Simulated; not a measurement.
Input file for the program:

Input:
```yaml
crystal:
  lattice:
    - [1.2886671449, -5.285133927, 0.0]
    - [1.2886671449, 5.285133927, 0.0]
    - [0.0, 0.0, 4.6389987385]
  atoms:
    - { symbol: W, position: [0.6787732805, 0.3212267195, 0.25] }
    - { symbol: Mo, position: [0.931466986, 0.068533014, 0.25] }
    - { symbol: W, position: [0.3212267195, 0.6787732805, 0.75] }
    - { symbol: Mo, position: [0.068533014, 0.931466986, 0.75] }
kpoints:
  mp_grid: { grid: [16, 16, 9] }
basis: { xc_grid: 2 }
hamiltonian:
  xc: pbesol
  pseudopotentials: { kind: paw }
scf:
  occupations: { method: gaussian, width: 0.1 }
relax:
  f_tol: 0.002
  max_steps: 60
  cell: { stress_tol: 0.015 }
output: { eigenvalues: true }
```

Output (shortened):

```
basis.fft_grid_basis auto: the FFT boxes are laid along the combinations [[1, 1, 0], [0, 1, 0], [0, 0, 1]] of the cell's own vectors, 2.577, 5.440 and 4.639 Å …
Pseudopotential: W, paw, valence charge 14
Pseudopotential: Mo, paw, valence charge 14
Functional definition: PBEsol
Crystal: 4 atoms, lattice volume = 63.190 Å³
Basis set: ecut = 420 eV, 1227 PW (Γ), FFT grids on a1+a2, a2, a3, exchange–correlation on 36×80×64 points (8 copies of the dense FFT grid, shifted against one another)
Bands: 34, of which v1, the nominal top of the filled ones, is band 28 counted from 1 (27 counted from 0)
Symmetry: 8 space group operations
Space group: Cmcm (ITA 63), of the structure as read, at distance tolerance 4.0e-5 Å
k-points: 365 of 2304
SCF 1 converged in 6 iterations: F = -30306.388665 eV  dr2 = 3.11e-9
relax step   1: F+E_penalty+E_count = -30306.38866463 eV  Δ(F+E_penalty+E_count) = +0.000e0 eV  max|allowed force component| = 1.043e-2 eV/Å  Δτ_max = 0.0000 Å  P = +0.065 GPa  Ω = 63.190 Å³  (6 SCF iters, dr2 threshold 1.00e-7 eV, accepted)
Crystal: 4 atoms, lattice volume = 63.290 Å³
SCF 2 converged in 6 iterations: F = -30306.388961 eV  dr2 = 1.38e-10
relax step   2: F+E_penalty+E_count = -30306.38896059 eV  Δ(F+E_penalty+E_count) = -2.960e-4 eV  max|allowed force component| = 4.928e-2 eV/Å  Δτ_max = 0.0054 Å  P = -0.345 GPa  Ω = 63.290 Å³  energy of the carried Pulay correction = -2.726e-5 eV  (6 SCF …
Crystal: 4 atoms, lattice volume = 63.163 Å³
SCF 3 converged in 6 iterations: F = -30306.389282 eV  dr2 = 4.23e-11
relax step   3: F+E_penalty+E_count = -30306.38928216 eV  Δ(F+E_penalty+E_count) = -3.216e-4 eV  max|allowed force component| = 1.749e-2 eV/Å  Δτ_max = 0.0022 Å  P = +0.174 GPa  Ω = 63.163 Å³  energy of the carried Pulay correction = +7.349e-6 eV  (6 SCF …
Crystal: 4 atoms, lattice volume = 63.208 Å³
SCF 4 converged in 6 iterations: F = -30306.389313 eV  dr2 = 1.72e-11
relax step   4: F+E_penalty+E_count = -30306.38931346 eV  Δ(F+E_penalty+E_count) = -3.130e-5 eV  max|allowed force component| = 1.923e-3 eV/Å  Δτ_max = 0.0016 Å  P = -0.018 GPa  Ω = 63.208 Å³  energy of the carried Pulay correction = -4.753e-6 eV  (6 SCF …
Crystal: 4 atoms, lattice volume = 63.204 Å³
SCF 5 converged in 8 iterations: F = -30306.389317 eV  dr2 = 1.61e-14
relax step   5: F+E_penalty+E_count = -30306.38931701 eV  Δ(F+E_penalty+E_count) = -3.544e-6 eV  max|allowed force component| = 3.081e-4 eV/Å  Δτ_max = 0.0001 Å  P = -0.001 GPa  Ω = 63.204 Å³  energy of the carried Pulay correction = -3.741e-6 eV  (8 SCF …
Crystal: 4 atoms, lattice volume = 63.204 Å³
SCF 6 converged in 8 iterations: F = -30306.389318 eV  dr2 = 4.67e-18
relax step   6: F+E_penalty+E_count = -30306.38931755 eV  Δ(F+E_penalty+E_count) = -5.403e-7 eV  max|allowed force component| = 3.032e-4 eV/Å  Δτ_max = 0.0000 Å  P = -0.001 GPa  Ω = 63.204 Å³  stress off target by 6.41e-3 GPa  SCF on the basis re-selected at …
SCF converged after 8 iterations
Stability not checked: this state was not tested for a lower state beside it, because too few of the mixer's solves of this state at the end of the SCF gave a …
Free energy (F): -30306.389318 eV
Harris-Foulkes:  -30306.389318 eV  (|F-HF|=7.28e-12)
Internal energy: -30306.370774 eV  (E = F + TS)
E sigma→0 (E₀):  -30306.380046 eV
Entropy (-TS):   -0.018543 eV (-4.636 meV/atom)
Fermi energy:    21.458783 eV
--- Per-component energies (eV) ---
  E_band       = -280.726325
  E_kinetic    = 1785.074960
  E_local      = -2820.020627  (includes V_loc(G=0)·N_el)
  E_nonlocal   = 298.172420
  E_hartree    = 967.964017
  E_xc         = -895.229627
  E_vxc        = -934.261991  (∫ρ·V_xc dr)
  E_paw        = -23160.597001  (= ΣΔE_a)
  E_vpaw       = -545.619075  (= ΣTr[D̂ρ^β])
  E_aug_tail   = -0.000046  (compensation charges beyond the density's cutoff)
  E_ewald      = -6482.597053
  E_core_change = 0.862183  (= ΣΔE_core)
  E_smearing   = -0.018543  (= −TS)
  E_closure    = 0.000000  (closes the sum)
  Σ components = -30306.389318   (vs F -30306.389318, Δ=0.00e0)
--- Forces (eV/Å), atoms counted from 1 ---
  atom   1  W      0.00000000     0.00030318     0.00000000
  atom   2  Mo     0.00000000    -0.00028002     0.00000000
  atom   3  W      0.00000000    -0.00030318     0.00000000
  atom   4  Mo     0.00000000     0.00028002     0.00000000
  max |Σ_I F_I| component: 0.00e0 eV/Å
--- Stress (GPa, compression-positive) ---
        0.002218       0.000000       0.000000
        0.000000       0.001614       0.000000
        0.000000       0.000000      -0.006411
  P = ⅓ Tr σ = -0.0009 GPa (-0.009 kbar)
--- Band table (eV; the first three rows and the last of 365) ---
  k-point 0: bands = ["-52.3429", "-52.3125", "-39.3731", "-39.2577", "-16.8236", "-16.7098", "-16.6180", "-16.4536", "-15.8725", "-15.8064", "-13.7163", "-13.4832", "-13.2655", "-13.0682", "-12.6876", "-12.6053", "13.0511", "15.6431", "17.0441", "17.3303", …
  k-point 1: bands = ["-52.3420", "-52.3134", "-39.3697", "-39.2613", "-16.8203", "-16.7212", "-16.6122", "-16.4494", "-15.8704", "-15.8083", "-13.7129", "-13.4868", "-13.2568", "-13.0792", "-12.6853", "-12.6080", "13.1792", "15.6207", "17.0039", "17.0099", …
  k-point 2: bands = ["-52.3394", "-52.3161", "-39.3599", "-39.2715", "-16.8143", "-16.7476", "-16.5920", "-16.4442", "-15.8644", "-15.8137", "-13.7001", "-13.5015", "-13.2343", "-13.1057", "-12.6787", "-12.6156", "13.5444", "15.5169", "16.6690", "16.8096", …
  k-point 364: bands = ["-52.3303", "-52.3250", "-39.3268", "-39.3064", "-16.7617", "-16.7443", "-16.4938", "-16.4679", "-15.8452", "-15.8331", "-13.7080", "-13.6617", "-13.1989", "-13.1584", "-12.6536", "-12.6402", "15.2882", "15.6471", "16.7151", "17.0834", …
--- Relaxed structure (5 steps of the walk, 5 accepted, 1 SCFs on fresh bases) ---
  F+E_penalty+E_count = -30306.38931755 eV   max|allowed force component| = 3.032e-4 eV/Å   (the final SCF, on the basis selected at the relaxed cell)
  cell:  # Å, volume = 63.2041 Å³
    - [1.28696199140552, -5.304345223077344, 0.0]
    - [1.28696199140552, 5.304345223077344, 0.0]
    - [0.0, 0.0, 4.629326700061544]
  atoms:
    - { symbol: W, position: [0.6790425894481977, 0.3209574105518021, 0.25] }
    - { symbol: Mo, position: [0.9317920483284341, 0.06820795167156596, 0.25] }
    - { symbol: W, position: [0.3209574105518021, 0.6790425894481977, 0.75] }
    - { symbol: Mo, position: [0.06820795167156596, 0.9317920483284341, 0.75] }
```

Cost: very roughly 4 core-minutes on shared cores.

The start of the workflow was typed in or built on a structure type; neither database checked (COD, Materials Project) lists it. Its standing as an ambient phase is unchecked. Symmetry was held in the PBEsol relaxation; whether a distortion lowers the energy is not shown. No spin polarisation was allowed. Its formation energy is positive at this level, so the cell may be metastable or incomplete. Spin–orbit coupling is left out wherever it is not named.

Potentials: the later of the program's two PAW sets.

The program is a plane-wave DFT code.
